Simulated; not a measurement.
PbI2 (space group P3m1)

```
PbI2
1.0
    4.55588     0.00000     0.00000
   -2.27794     3.94551     0.00000
    0.00000     0.00000    20.99421
Pb I
3 6
Cartesian
  0.00000   0.00000   6.99835
  2.27794   1.31517  14.00497
  2.27794   1.31517  20.98578
  0.00000   2.63034  12.11359
  0.00000   2.63034  19.09417
  2.27794   1.31517   8.88952
  0.00000   0.00000   1.88225
  0.00000   0.00000  15.89631
  0.00000   2.63034   5.10633
```

This relaxed cell (volume V₀) is scaled evenly in all directions, its shape held. The atoms relax within the cell's symmetry.

Calculation: PBE-D3(BJ) (plane waves to 420 eV, PAW, scalar-relativistic). k mesh 8×8×2 (Γ-centred), Fermi-Dirac smearing 0.05 eV. The energy includes the smearing's −TS. With the shape held, the modulus is that of even scaling; a crystal free to change shape is softer. PbI2 was relaxed with its symmetry unable to fall. Spin-orbit coupling is left out, though I and Pb are heavy. ΔE is measured from the relaxed starting cell.

```csv
V (Å³/atom),ΔE (meV/atom)
37.738,23.8
38.576,14.3
39.415,7.6
40.254,3.2
41.092,0.7
41.931,0.0
42.769,0.7
43.608,2.6
44.447,5.6
45.285,9.4
46.124,13.9
```

### Question
What is the fitted pressure derivative B₀′?

### Answer
7.1.

### Question
What bulk modulus at fixed cell shape B₀ follows from a third-order Birch-Murnaghan fit?

### Answer
13.8 GPa.

(A scan under strain: stresses follow from slopes of the energy per volume, elastic moduli from its curvatures.)
